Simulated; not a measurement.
## Calculated with an electronic-structure code: BaZnSO, vacancy hop by nudged elastic band

input.yaml:

```yaml
crystal:
  lattice:
    - [7.904742, 3.1e-07, 0.0]
    - [1.97618575, -6.41159192, 0.0]
    - [0.0, 0.0, -6.102787]
  atoms:
    - { symbol: Ba, position: [0.19948119, 0.21373109, 0.75707241] }
    - { symbol: Ba, position: [0.30188506, 0.78609109, 0.24936982] }
    - { symbol: Zn, position: [0.05071442, 0.80777602, 0.75088866] }
    - { symbol: Zn, position: [0.45343718, 0.19927817, 0.25278038] }
    - { symbol: S, position: [0.34837051, 0.61084406, 0.7534045] }
    - { symbol: S, position: [0.15837859, 0.38432022, 0.25223936] }
    - { symbol: O, position: [0.00271369, -0.00250972, 0.00423098] }
    - { symbol: Ba, position: [0.69584233, 0.21391443, 0.75573458] }
    - { symbol: Ba, position: [0.80491689, 0.78590308, 0.25190373] }
    - { symbol: Zn, position: [0.54341083, 0.80384854, 0.74456415] }
    - { symbol: Zn, position: [0.94773272, 0.19726378, 0.24322016] }
    - { symbol: S, position: [0.84874019, 0.61235183, 0.75278009] }
    - { symbol: S, position: [0.65404566, 0.39323976, 0.24096951] }
    - { symbol: O, position: [0.49814617, 0.00485627, -0.00326376] }
    - { symbol: O, position: [0.49872008, -0.000994, 0.50270543] }
kpoints:
  mp_grid: { grid: [2, 2, 2] }
magnetization:
  spin_polarized: false
scf:
  occupations: { method: cold, width: 0.15 }
hamiltonian:
  pseudopotentials: { kind: paw }
  xc: pbe
basis:
  ecutwfc: 420
neb:
  images: 5
  relax_end_points: true
  climbing: true
  f_tol: 0.05
  max_iterations: 40
  order_check: false
  final_atoms:
    - { symbol: Ba, position: [0.19948119, 0.21373109, 0.75707241] }
    - { symbol: Ba, position: [0.30188506, 0.78609109, 0.24936982] }
    - { symbol: Zn, position: [0.05071442, 0.80777602, 0.75088866] }
    - { symbol: Zn, position: [0.45343718, 0.19927817, 0.25278038] }
    - { symbol: S, position: [0.34837051, 0.61084406, 0.7534045] }
    - { symbol: S, position: [0.15837859, 0.38432022, 0.25223936] }
    - { symbol: O, position: [0.00196656, -0.00475816, 0.49445951] }
    - { symbol: Ba, position: [0.69584233, 0.21391443, 0.75573458] }
    - { symbol: Ba, position: [0.80491689, 0.78590308, 0.25190373] }
    - { symbol: Zn, position: [0.54341083, 0.80384854, 0.74456415] }
    - { symbol: Zn, position: [0.94773272, 0.19726378, 0.24322016] }
    - { symbol: S, position: [0.84874019, 0.61235183, 0.75278009] }
    - { symbol: S, position: [0.65404566, 0.39323976, 0.24096951] }
    - { symbol: O, position: [0.49814617, 0.00485627, -0.00326376] }
    - { symbol: O, position: [0.49872008, -0.000994, 0.50270543] }
```

Run with:

```bash
dft run input.yaml --threads 4 --pin off --max-ram 8192MiB --backend cpu --events-out ev --progress --plain --runs-dir out
```

Origin of the cell: a database entry, scaled a little.

The cell is 2×1×1 cells of BaZnSO with one O taken out; atom 7 (O) hops into the empty site, 2.99 Å away before the end points are relaxed. All atoms were shaken by about 0.02 Å first.

Output (shortened):

```
SCF iter   1: F=—  HF=-42401.270869 eV  Δρ=2.85e-3  dr2=4.37e-2
SCF iter   2: F=—  HF=-42401.269441 eV  S|Δr|=   3.91e-3  Δρ=1.61e-3  dr2=1.06e-2
SCF iter   3: F=—  HF=-42401.273923 eV  S|Δr|=   5.38e-3  Δρ=8.98e-4  dr2=3.51e-3
[… 8 lines left out …]
SCF iter  12: F=—  HF=-42401.345715 eV  S|Δr|=   7.19e-9  Δρ=4.52e-5  dr2=5.64e-6  defer=48
SCF iter  13: F=—  HF=-42401.345713 eV  S|Δr|=   6.26e-9  Δρ=7.86e-6  dr2=2.42e-7  defer=48
SCF iter  14: F=-42401.345713 eV  HF=-42401.345713 eV  S|Δr|=   1.77e-9  Δρ=3.62e-6  dr2=3.43e-8
NEB iter   1: max|band force component| = 1.874e2 eV/Å  barrier→ = 41.3787 eV  barrier← = 41.3787 eV  Δτ_max = 0.2000 Å  (87 SCF iters)
NEB iter   2: max|band force component| = 4.240e1 eV/Å  barrier→ = 8.5714 eV  barrier← = 8.5713 eV  Δτ_max = 0.1978 Å  (61 SCF iters)
NEB iter   3: max|band force component| = 2.512e1 eV/Å  barrier→ = 5.1802 eV  barrier← = 5.1801 eV  Δτ_max = 0.2000 Å  (56 SCF iters)
NEB iter   4: max|band force component| = 1.217e1 eV/Å  barrier→ = 2.8412 eV  barrier← = 2.8411 eV  Δτ_max = 0.1298 Å  (51 SCF iters)
NEB iter   5: max|band force component| = 5.338e0 eV/Å  barrier→ = 1.8139 eV  barrier← = 1.8138 eV  Δτ_max = 0.0778 Å  (46 SCF iters)
NEB iter   6: max|band force component| = 2.178e0 eV/Å  barrier→ = 1.4746 eV  barrier← = 1.4745 eV  Δτ_max = 0.0919 Å  (47 SCF iters)
NEB iter   7: max|band force component| = 5.899e-1 eV/Å  barrier→ = 1.3645 eV  barrier← = 1.3644 eV  Δτ_max = 0.1969 Å  (47 SCF iters)
NEB iter   8: max|band force component| = 1.802e0 eV/Å  barrier→ = 1.9923 eV  barrier← = 1.9922 eV  Δτ_max = 0.0995 Å  (49 SCF iters)
NEB iter   9: max|band force component| = 7.996e-1 eV/Å  barrier→ = 1.4665 eV  barrier← = 1.4665 eV  Δτ_max = 0.0996 Å  (47 SCF iters)
NEB iter  10: max|band force component| = 2.262e-1 eV/Å  barrier→ = 1.3512 eV  barrier← = 1.3512 eV  CI = image 3  Δτ_max = 0.0249 Å  (43 SCF iters)
NEB iter  11: max|band force component| = 4.435e-2 eV/Å  barrier→ = 1.3434 eV  barrier← = 1.3433 eV  CI = image 3  Δτ_max = 0.0000 Å  (37 SCF iters)
--- NEB band (7 images, 11 band iterations, 571 SCF iterations, 118 more in tests of the images' electronic states and relaxations of end points) ---
  forward barrier  = 1.343391 eV
  backward barrier = 1.343334 eV
  lagrangian_above_aufbau_ev (what the smearing adds, to first order; not taken off the barriers): saddle image +0.000000 eV, end points -0.000000 and -0.000000 eV
  climbing image's point = of an order that was not read
  energies are F+E_penalty+E_count in eV, relative to image 0
  image     s (Å)  Δ vs image 0  max|band force component| (eV/Å)
      0    0.0000      0.000000                                 —
      1    0.6110      0.237030                          2.174e-2
      2    1.2220      0.948537                          2.748e-2
  *   3    1.8330      1.343391                          4.435e-2
      4    2.4442      0.948327                          2.639e-2
      5    3.0555      0.236860                          2.108e-2
      6    3.6667      0.000056                                 —
```

The converged band:

```json
{"image": "0", "path over all atoms (Å)": "0.00", "ΔF (eV)": "0.000", "O x": "0.01", "y": "0.00", "z (Å)": "0.00"}
{"image": "1", "path over all atoms (Å)": "0.61", "ΔF (eV)": "0.237", "O x": "0.04", "y": "0.32", "z (Å)": "-0.41"}
{"image": "2", "path over all atoms (Å)": "1.22", "ΔF (eV)": "0.949", "O x": "0.05", "y": "0.49", "z (Å)": "-0.94"}
{"image": "3", "path over all atoms (Å)": "1.83", "ΔF (eV)": "1.343", "O x": "0.05", "y": "0.55", "z (Å)": "-1.53"}
{"image": "4", "path over all atoms (Å)": "2.44", "ΔF (eV)": "0.948", "O x": "0.05", "y": "0.49", "z (Å)": "-2.12"}
{"image": "5", "path over all atoms (Å)": "3.06", "ΔF (eV)": "0.237", "O x": "0.04", "y": "0.32", "z (Å)": "-2.65"}
{"image": "6", "path over all atoms (Å)": "3.67", "ΔF (eV)": "0.000", "O x": "0.00", "y": "0.00", "z (Å)": "-3.05"}
```

Relaxed start, forces in eV/Å:

```xyz
15
Lattice="7.905 0.000 0.000 1.976 -6.412 0.000 0.000 0.000 -6.103" Properties=species:S:1:pos:R:3:forces:R:3 pbc="T T T" image=0
Ba    2.027   -1.473   -4.725    0.001    0.003    0.001
Ba    4.025   -4.955   -1.410    0.001    0.001    0.001
Zn    1.971   -5.446   -4.253    0.009    0.000   -0.002
Zn    3.947   -1.277   -1.588    0.005   -0.003    0.001
S     3.916   -4.008   -4.505    0.001    0.003   -0.003
S     1.935   -2.429   -1.629   -0.002    0.007   -0.002
O     0.006   -0.003   -0.005   -0.001   -0.001    0.003
Ba    5.865   -1.465   -4.699   -0.001   -0.002   -0.002
Ba    7.863   -4.948   -1.386   -0.001   -0.002    0.000
Zn    5.942   -5.143   -4.522   -0.005    0.001    0.000
Zn    7.919   -0.974   -1.857   -0.008    0.001    0.001
S     7.955   -3.992   -4.482    0.001   -0.006    0.001
S     5.975   -2.412   -1.604    0.000   -0.003    0.001
O     3.957   -0.006   -0.002    0.000    0.002    0.002
O     3.958   -0.002   -3.053    0.000    0.000   -0.002
```

Highest image (3), forces in eV/Å:

```xyz
15
Lattice="7.905 0.000 0.000 1.976 -6.412 0.000 0.000 0.000 -6.103" Properties=species:S:1:pos:R:3:forces:R:3 pbc="T T T" image=3
Ba    2.125   -1.554   -4.579    0.021   -0.019    0.000
Ba    4.159   -4.876   -1.527   -0.043   -0.008   -0.002
Zn    1.929   -5.598   -4.578   -0.012    0.004    0.000
Zn    3.922   -1.221   -1.527    0.011   -0.044   -0.001
S     3.915   -4.072   -4.578   -0.012    0.035    0.001
S     1.976   -2.490   -1.527   -0.005    0.030    0.000
O     0.050    0.548   -1.527    0.043   -0.004    0.000
Ba    5.722   -1.537   -4.579    0.002   -0.013    0.000
Ba    7.776   -4.908   -1.527    0.006   -0.005   -0.002
Zn    5.954   -5.138   -4.579    0.010   -0.030    0.001
Zn    7.973   -1.280   -1.528   -0.039   -0.017    0.000
S     7.908   -3.929   -4.578    0.000   -0.011    0.001
S     5.965   -2.351   -1.527    0.028    0.044    0.000
O     3.941   -0.060    0.040   -0.004    0.018    0.009
O     3.941   -0.060   -3.096   -0.005    0.019   -0.008
```

Relaxed end, forces in eV/Å:

```xyz
15
Lattice="7.905 0.000 0.000 1.976 -6.412 0.000 0.000 0.000 -6.103" Properties=species:S:1:pos:R:3:forces:R:3 pbc="T T T" image=6
Ba    2.026   -1.472   -4.434    0.004    0.003   -0.002
Ba    4.025   -4.954   -1.646    0.000    0.001    0.000
Zn    1.970   -5.446   -4.905    0.007    0.000   -0.001
Zn    3.949   -1.276   -1.466    0.001   -0.003    0.004
S     3.914   -4.007   -4.656    0.004    0.003    0.007
S     1.935   -2.426   -1.429   -0.001    0.003    0.005
O     0.005   -0.001   -3.051   -0.001    0.001    0.000
Ba    5.863   -1.464   -4.458    0.001    0.002   -0.004
Ba    7.865   -4.945   -1.670   -0.005   -0.004    0.001
Zn    5.940   -5.143   -4.634    0.000    0.004   -0.003
Zn    7.919   -0.971   -1.199   -0.007   -0.005    0.004
S     7.953   -3.991   -4.676    0.004   -0.004   -0.003
S     5.976   -2.411   -1.449   -0.007   -0.005   -0.007
O     3.958   -0.011    0.008   -0.002    0.003    0.000
O     3.955    0.001   -3.047    0.002   -0.001    0.000
```

Barrier of this path: 1.34 eV forwards, 1.34 eV backwards, after 11 band iterations.

Caveats: the k mesh is coarse if the cell is a metal; a small cell with a neutral vacancy and no spin, whose shape can make like sites unlike; the cell is held at a rescaled volume, and strain moves barriers; the hop was drawn among near neighbours and need not be the easiest path; few images and a loose tolerance, and neither the top nor the ends were tested for their order; another atom moves far along the path.

Time: 12 min on 4 threads of Arm Neoverse N1 (shared host), peak memory 1.8 GiB, from the program's own first density.
